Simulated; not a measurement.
SrTe:
```
SrTe
1.0
    0.00000     3.35291     3.35291
    3.35291     0.00000     3.35291
    3.35291     3.35291     0.00000
Sr Te
1 1
Cartesian
  0.00000   0.00000   0.00000
  3.35291   3.35291   3.35291
```

Relaxed with r²SCAN.

**Question.** Give charges and volumes of the independent atoms from Bader basins, r²SCAN (plane waves, PAW).

**Answer.** 

```json
[
 {"atom": "Sr1", "Bader charge (e)": "+1.50", "Bader volume (Å³)": "20.9"},
 {"atom": "Te2", "Bader charge (e)": "-1.50", "Bader volume (Å³)": "54.5"}
]
```

Space group Fm-3m (rock salt). The cell was relaxed with r²SCAN under the symmetry of its start. Scalar-relativistic: spin–orbit coupling is off unless named, which matters more the heavier the elements.

Potentials: the later of the program's two PAW sets.
